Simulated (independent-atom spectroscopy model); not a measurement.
Calculated: specular X-ray reflectivity by Parratt recursion with Névot-Croce roughness and Henke factors; no beam divergence or background; θ is the grazing angle of incidence, not 2θ. Photon energy 17479.3 eV (λ = 0.7093 Å).

**Question.** A film of GaP lies on SiO₂ (density 2.2 g/cm³, roughness 0.47 nm). What thickness, density and surface roughness give this curve?

```
θ (°)  log₁₀ R
 0.07    -0.02
 0.09    -0.03
 0.11    -0.07
 0.13    -0.32
 0.15    -1.46
 0.17    -1.20
 0.19    -1.92
 0.21    -2.10
 0.23    -1.94
 0.25    -2.47
 0.27    -2.91
 0.29    -2.51
 0.31    -2.73
 0.33    -3.55
 0.35    -3.17
 0.37    -3.03
 0.39    -3.50
 0.41    -4.12
 0.43    -3.51
 0.45    -3.57
 0.47    -4.31
 0.49    -4.35
 0.51    -3.89
 0.53    -4.11
 0.55    -5.23
 0.57    -4.57
 0.59    -4.29
 0.61    -4.68
 0.63    -6.26
 0.65    -4.83
 0.67    -4.71
 0.69    -5.29
 0.71    -6.22
 0.73    -5.13
 0.75    -5.15
 0.77    -5.94
 0.79    -6.12
 0.81    -5.45
 0.83    -5.59
 0.85    -6.57
 0.87    -6.19
 0.89    -5.80
 0.91    -6.04
 0.93    -6.92
 0.95    -6.37
 0.97    -6.15
 0.99    -6.47
 1.01    -7.04
 1.03    -6.60
 1.05    -6.52
```

**Answer.** The curve was made with thickness 26.4 nm, density 3.82 g/cm³ and roughness 0.79 nm. In a fit the fringe spacing fixes the thickness, the fringe contrast, and the critical angle where the film's is the higher one, the density, and the decay at high angle the roughness. Three successive clear minima on this grid, from 0.85° to 1.01°, give λ/(2Δsin θ) ≈ 25 nm without a refraction correction.
